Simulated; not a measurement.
Consider the following.

YbSi₂Au₂:
```cif
data_Au4Si4Yb2
_chemical_formula_sum 'Au4 Yb2 Si4'
_space_group_name_H-M_alt 'I4/mmm'
_space_group_IT_number 139
_space_group_name_Hall '-I 4 2'
_cell_length_a 4.27830
_cell_length_b 4.27830
_cell_length_c 10.08777
_cell_angle_alpha 90.000
_cell_angle_beta 90.000
_cell_angle_gamma 90.000
loop_
_atom_site_label
_atom_site_type_symbol
_atom_site_symmetry_multiplicity
_atom_site_Wyckoff_symbol
_atom_site_fract_x
_atom_site_fract_y
_atom_site_fract_z
_atom_site_occupancy
Au1 Au 4 d 0.00000 0.50000 0.25000 1
Yb1 Yb 2 a 0.00000 0.00000 0.00000 1
Si1 Si 4 e 0.00000 0.00000 0.38693 1
```
(The calculation used a cell of 5 atoms; values per cell refer to that cell.)

This is the r²SCAN-relaxed structure.

Task: All from DFT-r²SCAN with PAW potentials, unless another level is named. Give the electronic character.

Result: metallic (no gap).

Task: What about the formation energy from the elements (no fitted shifts)?

Result: -0.55 eV/atom.

Task: And the density of states at the Fermi level?

Result: 0.43 states/eV per atom (mean over ±0.08 eV).

The workflow started from an entry of the Crystallography Open Database (COD). Its standing as an ambient phase is unchecked. The cell was relaxed with r²SCAN under the symmetry of its start; whether a distortion lowers the energy is not shown. The workflow began spin-polarised and lost its moments. The cell computed holds one magnetic atom, so no antiferromagnetic order was within reach. The 4f shell is in the valence. No Hubbard U is applied. The references are the lowest solids computed at this level, not always the standard phases. Spin–orbit coupling is left out wherever it is not named.

Potentials: the later of the program's two PAW sets.
